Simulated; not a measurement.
ZnSe:
```yaml
crystal:
  lattice:
    - [4.04943, 0.00000, 0.00000]
    - [-2.02471, 3.50691, 0.00000]
    - [0.00000, 0.00000, 26.00000]
  atoms:
    - { symbol: Zn, position: [0.33333, 0.66667, 0.50000] }
    - { symbol: Se, position: [0.66667, 0.33333, 0.50000] }
```
The layer is periodic in x and y and isolated along z.

Relaxed with r²SCAN+D4.

Question: All from DFT-r²SCAN+D4 with PAW potentials, unless another level is named. Give the ionisation potential (Kohn–Sham).

Answer: 6.18 eV.

Question: What about the electron effective mass with spin–orbit coupling, in the valley at Γ?

Answer: 0.13 mₑ.

Question: Predict the electron affinity (Kohn–Sham).

Answer: 3.71 eV.

Space group P-6m2 (flat honeycomb). The layer was typed in or built on a layer type; whether it exists free-standing was not checked. It is flat by the symmetry kept. The r²SCAN+D4 relaxation kept the symmetry of its start; its stability against distortions is not shown here. Spin–orbit coupling is left out wherever it is not named.

Potentials: the later of the program's two PAW sets.

Edges and masses are those of Kohn–Sham bands, whose gap is no quasiparticle gap.
